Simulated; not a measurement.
# How far is this CaRuPb3 from the hull?

These are results of DFT PBE, scalar-relativistic, plane waves, PAW, not measurements. Settings: cutoff 420 eV, Γ-centred meshes spaced at most about 0.3 Å⁻¹, and about 0.25 Å⁻¹ or finer for metals (2π included), Gaussian smearing. No spin polarisation.

Energies over the elements count from the elements' standard structures at the same level, with no fitted energy shifts.

Temperature and zero-point effects are left out. Spin–orbit coupling, which can matter for Pb, is left out.

The competitors are the elements and 3 reference phases of this chemical system (from databases or known types: Ca2Pb, CaPb, CaPb3), relaxed at the same level; other known phases may be missing.

The candidate was reached from: MgNiH3 type (Pm-3m).

```xyz
5
Lattice="5.3389 0.0000 0.0000 0.0000 5.3389 0.0000 0.0000 0.0000 5.3389" Properties=species:S:1:pos:R:3 pbc="T T T"
Ca    0.0000    0.0000    0.0000
Ru    2.6694    2.6694    2.6694
Pb    2.6694    2.6694    0.0000
Pb    2.6694    0.0000    2.6694
Pb    0.0000    2.6694    2.6694
```

The lowest competing mixture at this composition:

```tsv
phase	space group	source	share of atoms	ΔE_f (eV/atom)
Ru	-	element	0.2000	0.000
CaPb3	Pm-3m (No. 221)	COD	0.8000	-0.329
```

**Question.** What are the hull's energy here, the candidate's formation energy and its margin?

**Answer.** The hull lies at -0.263 eV/atom, the weighted sum of the last column. The candidate has 0.175 eV/atom, which is 0.44 eV/atom above it. The candidate matches no cell in the subsets of the Crystallography Open Database and the Materials Project at hand. A phase this far over the hull is unlikely to be made. It has the antiperovskite type.
